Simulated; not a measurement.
Na₂O:
```xyz
3
Lattice="0.0000 2.7613 2.7613 2.7613 0.0000 2.7613 2.7613 2.7613 0.0000" Properties=species:S:1:pos:R:3 pbc="T T T"
Na     1.3807     1.3807     1.3807
Na     4.1420     4.1420     4.1420
O      0.0000     0.0000     0.0000
```

Relaxed with PBEsol. Special points in fractions of this cell's reciprocal vectors: Γ (0.000, 0.000, 0.000); X (0.500, 0.000, 0.500); U (0.625, 0.250, 0.625); K (0.375, 0.375, 0.750); L (0.500, 0.500, 0.500); W (0.500, 0.250, 0.750).

**Question.** List the band energies nearest the valence-band maximum at these points for PBEsol in a plane-wave PAW code.

**Answer.** In eV from the valence-band maximum; about four levels below and three above (degenerate sets whole), none deeper than 8.9 eV; … stands for higher levels left out; points with the same levels are listed once.

```csv
k,below,above
Γ,-0.01 -0.01 -0.01,1.97 …
X,-1.21 -0.25 -0.25,4.67 9.05 …
U,-0.96 -0.68 -0.18,5.32 8.76 …
L,-1.45 -0.04 -0.04,6.19 6.57 …
W,-0.75 -0.75 -0.38,5.42 …
```

Space group Fm-3m (anti-fluorite). The cell was relaxed with PBEsol under the symmetry of its start; of distortions, only those at the zone centre were tested.

Potentials: the later of the program's two PAW sets.
